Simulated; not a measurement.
An unnamed-code run. Input:

Unnamed-code input:
```yaml
crystal:
  lattice:
    - [0.0, 3.2153423072, 3.2153423072]
    - [3.2153423072, 0.0, 3.2153423072]
    - [3.2153423072, 3.2153423072, 0.0]
  atoms:
    - { symbol: Nb, position: [0.25, 0.25, 0.25] }
    - { symbol: Nb, position: [0.75, 0.75, 0.75] }
    - { symbol: Nb, position: [0.5, 0.5, 0.5] }
    - { symbol: Ru, position: [0.0, 0.0, 0.0] }
kpoints:
  mp_grid: { grid: [11, 11, 11] }
hamiltonian:
  xc: r2scan
  pseudopotentials: { kind: paw }
scf:
  occupations: { method: gaussian, width: 0.1 }
relax:
  f_tol: 0.01
  max_steps: 60
  cell: { stress_tol: 0.015 }
output: { eigenvalues: true }
```

Output (shortened):

```
Relaxation: its limit of steps is 60 (relax.max_steps)
Pseudopotentials: kind: paw
Pseudopotential: Nb, paw, valence charge 13
Pseudopotential: Ru, paw, valence charge 16
Functional definition: r2SCAN
Crystal: 4 atoms, lattice volume = 66.483 Å³
Basis set: ecut = 500 eV, 1687 PW (Γ), exchange–correlation on 144×144×144 points (64 copies of the dense FFT grid, shifted against one another)
Bands: 33, of which v1, the nominal top of the filled ones, is band 28 counted from 1 (27 counted from 0)
Symmetry: 48 space group operations
Space group: Fm-3m (ITA 225), of the structure as read, at distance tolerance 4.1e-5 Å
k-points: 56 of 1331
PAW frozen core: Nb, regenerated for the run's functional
PAW frozen core: Ru, regenerated for the run's functional
Initial wavefunctions: pseudopotential atomic-orbital guess
Eigensolver: davidson
Functional: x = r2scan, c = r2scan; τ floored in thin density (d = 2e-4 eV/Å³)
all-band conjugate gradients solve this SCF's bands
SCF 1 converged in 7 iterations: F = -19582.530144 eV  dr2 = 5.27e-8
relax step   1: F+E_penalty+E_count = -19582.53014356 eV  Δ(F+E_penalty+E_count) = +0.000e0 eV  max|allowed force component| = 2.082e-17 eV/Å  Δτ_max = 0.0000 Å  P = +0.153 GPa  Ω = 66.483 Å³  (7 SCF iters, dr2 threshold 1.00e-7 eV, accepted)
density extrapolation: transplant  |δρ|_rms = 6.723e-2 e/Å³  SAD shift = 2.744e-3 e/Å³
Crystal: 4 atoms, lattice volume = 66.648 Å³
Initial density: handed on by an earlier stage of this run
Initial wavefunctions: those handed on with the density
SCF 2 converged in 6 iterations: F = -19582.529926 eV  dr2 = 2.41e-8
relax step   2: F+E_penalty+E_count = -19582.52992580 eV  Δ(F+E_penalty+E_count) = +2.178e-4 eV  max|allowed force component| = 9.946e-17 eV/Å  Δτ_max = 0.0000 Å  P = -0.378 GPa  Ω = 66.648 Å³  energy of the carried Pulay correction = -1.016e-4 eV  (6 SCF …
density extrapolation: transplant  |δρ|_rms = 6.718e-2 e/Å³  SAD shift = 1.954e-3 e/Å³
Crystal: 4 atoms, lattice volume = 66.530 Å³
SCF 3 converged in 9 iterations: F = -19582.530137 eV  dr2 = 6.69e-14
relax step   3: F+E_penalty+E_count = -19582.53013672 eV  Δ(F+E_penalty+E_count) = +6.835e-6 eV  max|allowed force component| = 1.168e-16 eV/Å  Δτ_max = 0.0000 Å  P = -0.001 GPa  Ω = 66.530 Å³  energy of the carried Pulay correction = -2.922e-5 eV  (9 SCF iters, accepted)
Crystal: 4 atoms, lattice volume = 66.530 Å³
Initial wavefunctions: pseudopotential atomic-orbital guess (no wavefunctions were taken with the density)
SCF 4 converged in 5 iterations: F = -19582.530151 eV  dr2 = 1.81e-12
relax step   4: F+E_penalty+E_count = -19582.53015069 eV  Δ(F+E_penalty+E_count) = -1.397e-5 eV  max|allowed force component| = 1.081e-16 eV/Å  Δτ_max = 0.0000 Å  P =  0.000 GPa  Ω = 66.530 Å³  stress off target by 4.07e-4 GPa  SCF on the basis re-selected at …
SCF converged after 5 iterations
Stability not checked: this state was not tested for a lower state beside it, because too few of the mixer's solves of this state at the end of the SCF gave a …
Free energy (F): -19582.530151 eV
Harris-Foulkes:  -19582.530151 eV  (|F-HF|=7.28e-12)
Internal energy: -19582.517443 eV  (E = F + TS)
E sigma→0 (E₀):  -19582.523797 eV
Entropy (-TS):   -0.012707 eV (-3.177 meV/atom)
Fermi energy:    19.391751 eV
--- Per-component energies (eV) ---
  E_band       = -313.163189
  E_kinetic    = 1697.706191
  E_local      = -3450.038076  (includes V_loc(G=0)·N_el)
  E_nonlocal   = 699.816719
  E_hartree    = 1103.735399
  E_xc         = -694.446382
  E_vxc        = -978.966466  (∫ρ·V_xc dr)
  E_paw        = -12749.320319  (= ΣΔE_a)
  E_vpaw       = -552.792050  (= ΣTr[D̂ρ^β])
  E_aug_tail   = 0.000104  (compensation charges beyond the density's cutoff)
  E_vtau       = 63.639540  (kinetic-family band-sum trace: ∫τ·v_τ [+ j·A + Jᵃ·Aᵃ] dr)
  E_ewald      = -6189.082831
  E_core_change = -0.888248  (= ΣΔE_core)
  E_smearing   = -0.012707  (= −TS)
  E_closure    =  0.000000  (closes the sum)
  Σ components = -19582.530151   (vs F -19582.530151, Δ=0.00e0)
--- Forces (eV/Å), atoms counted from 1 ---
  atom   1  Nb     0.00000000     0.00000000     0.00000000
  atom   2  Nb     0.00000000     0.00000000     0.00000000
  atom   3  Nb     0.00000000     0.00000000     0.00000000
  atom   4  Ru     0.00000000     0.00000000     0.00000000
  max |Σ_I F_I| component: 4.63e-17 eV/Å
--- Stress (GPa, compression-positive) ---
       -0.000407       0.000000       0.000000
        0.000000      -0.000407       0.000000
        0.000000       0.000000      -0.000407
  P = ⅓ Tr σ = -0.0004 GPa (-0.004 kbar)
  The stress holds the Pulay correction. Without it, at fixed plane waves, as pw.x and ABINIT print it: P = -0.0996 GPa
  The stress includes an estimate of the error left by incomplete SCF convergence (largest component 0.0000 GPa).
--- Band table (eV; the first three rows and the last of 56) ---
  k-point 0: bands = ["-55.4620", "-37.1440", "-36.9907", "-36.3688", "-24.6649", "-24.6649", "-24.6649", "-12.5825", "-12.5825", "-12.5825", "-12.5633", "-12.5633", "-12.5633", "-11.6243", "-11.6243", "-11.6243", "12.4751", "14.5267", "14.5267", "16.7184", …
  k-point 1: bands = ["-55.4620", "-37.1390", "-36.9926", "-36.3725", "-24.6650", "-24.6650", "-24.6646", "-12.6638", "-12.6245", "-12.6245", "-12.5247", "-12.5247", "-12.4675", "-11.6395", "-11.6202", "-11.6202", "12.6148", "14.6200", "14.6200", "16.5060", …
  k-point 2: bands = ["-55.4619", "-37.1251", "-36.9980", "-36.3825", "-24.6653", "-24.6653", "-24.6638", "-12.7175", "-12.6730", "-12.6730", "-12.4854", "-12.4854", "-12.3839", "-11.6707", "-11.6091", "-11.6091", "13.0143", "14.8914", "14.8914", "16.1562", …
  k-point 55: bands = ["-55.4617", "-37.0386", "-37.0359", "-36.4378", "-24.6680", "-24.6639", "-24.6625", "-12.9816", "-12.7348", "-12.6386", "-12.5959", "-12.2593", "-12.2437", "-11.6650", "-11.6253", "-11.5306", "15.0635", "15.2581", "15.4307", "15.4545", …
  band table: 33 of 33 bands, residual norms ≤ 1.0e-3 eV
--- Relaxed structure (3 steps of the walk, 2 accepted, 1 SCFs on fresh bases) ---
  F+E_penalty+E_count = -19582.53015069 eV   max|allowed force component| = 1.081e-16 eV/Å   (the final SCF, on the basis selected at the relaxed cell)
to start a new deck from the relaxed geometry:
  cell:  # Å, volume = 66.5304 Å³
    - [0.0, 3.216103349841952, 3.216103349841952]
    - [3.216103349841952, 0.0, 3.216103349841952]
    - [3.216103349841952, 3.216103349841952, 0.0]
  atoms:
    - { symbol: Nb, position: [0.24999999999999997, 0.24999999999999997, 0.24999999999999997] }
    - { symbol: Nb, position: [0.75, 0.75, 0.75] }
    - { symbol: Nb, position: [0.49999999999999994, 0.49999999999999994, 0.49999999999999994] }
    - { symbol: Ru, position: [0.0, 0.0, 0.0] }
```

Cost: very roughly 70 core-seconds on shared cores.

The first step of the workflow began from a Materials Project structure, measured or hypothetical; the Crystallography Open Database copy checked does not list it. With Nb and Ru taken as one species the cell has the higher symmetry Im-3m, so it may be an ordered model of a mixed-site phase. Whether it is the stable phase at ambient conditions was not checked. The cell was relaxed with r²SCAN under the symmetry of its start; its stability against distortions is not shown here. The run is not spin-polarised. Scalar-relativistic: spin–orbit coupling is off unless named, which matters more the heavier the elements.

Potentials: the later of the program's two PAW sets.

The unnamed code is a plane-wave DFT program.
